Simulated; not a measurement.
CuC6 (P6/mmm) was relaxed and computed twice (plane waves, PAW), once with PBE+D3(BJ) and once with r²SCAN+D4.

```
                                                                                     run 1                                                      run 2
--------------  --------------------------------------------------------------------------  ---------------------------------------------------------
cell            a = 4.261 Å, b = 4.261 Å, c = 4.734 Å, α = 90.00°, β = 90.00°, γ = 120.00°  a = b = 4.265 Å, c = 5.461 Å, α = β = 90.00°, γ = 120.00°
ΔH_f (eV/atom)                                                                        0.47                                                       0.47
```

Run 1 is r²SCAN+D4, run 2 is PBE+D3(BJ). The two relaxations ended at very different layer spacings with nearly the same formation energy. Whether each functional also has a minimum near the other's spacing was not tested, so the difference in c need not come from the functional alone.

Typed or built starts, not in the databases checked: CuC6, P6/mmm (C on 6j, Cu on 1b). All cells were relaxed under the symmetry of their starts (and spin orders); stability against distortions was not tested throughout. Named crystals with no word on spin ran without spin polarisation.

Potentials: the earlier of the program's two PAW sets. The files were generated under PBE; for other functionals the program regenerates the frozen cores, and for LDA and PBEsol the local potential too.

The program is a plane-wave DFT code.

Formation energies count from the lowest solids of the elements computed at the same level, not from gases.
